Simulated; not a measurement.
SnCH3:
```xyz
10
Lattice="4.6383 0.0000 0.0000 -2.3192 4.0169 0.0000 0.0000 0.0000 38.0000" Properties=species:S:1:pos:R:3 pbc="T T F"
Sn     0.0000     2.6779    18.5565
Sn     2.3192     1.3390    19.4346
C      0.0000     2.6779    16.3795
H      0.8869     3.1900    16.0104
H     -0.8869     3.1900    16.0104
H      0.0000     1.6538    16.0104
C      2.3192     1.3390    21.6195
H      3.2052     1.8505    21.9896
H      1.4331     1.8505    21.9896
H      2.3192     0.3159    21.9896
```
The layer is periodic in x and y and isolated along z.

Relaxed with r²SCAN+D4. Special points in fractions of this cell's reciprocal vectors: Γ (0.000, 0.000, 0.000); M (0.500, 0.000, 0.000); K (0.333, 0.333, 0.000).

Q: List the band energies nearest the valence-band maximum at these points for plane-wave PAW r²SCAN+D4.

A: In eV from the valence-band maximum; about four levels below and three above (degenerate sets whole), none deeper than 8.9 eV; … stands for higher levels left out; points with the same levels are listed once.

```csv
k,below,above
Γ,-4.93 -2.28 0.00 0.00,0.71 2.47 3.51
M,-5.85 -2.98 -2.49 -1.29,1.66 3.76 4.00
K,-5.92 -2.65 -2.64 -2.60,…
```

Space group P3m1 (capped honeycomb (chair)-type). The layer was typed in or built on a layer type; whether it exists free-standing was not checked. Symmetry was held in the r²SCAN+D4 relaxation; whether a distortion lowers the energy is not shown. Scalar-relativistic: spin–orbit coupling is off unless named, which matters more the heavier the elements.

Potentials: the later of the program's two PAW sets.
